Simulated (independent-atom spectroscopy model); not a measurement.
Simulated ion backscattering from a thin film (Rutherford cross sections with L'Ecuyer screening, mean atomic weights, no energy loss or resonances); ideal resolution, and atoms about as light as the ion give no peak. Conditions: 2 MeV ⁴He ions, scattering angle 170°.

Question: Which composition gives this spectrum?

```
energy (keV)  relative intensity
         147               0.028
        1722               100.0
```

In this model the signal per atom, relative to the largest, is 0.00193 for the peak at 147, 1.00 for the peak at 1722.

A. LiPd₇
B. LiPd
C. LiPd₃
D. Li₂Pd

Answer: A. Assignments: 147 Li, 1722 Pd. Intensity over signal per atom gives Li 0.028/0.00193 ≈ 14, Pd 100.0/1.00 ≈ 100, in the ratio 1 : 7.
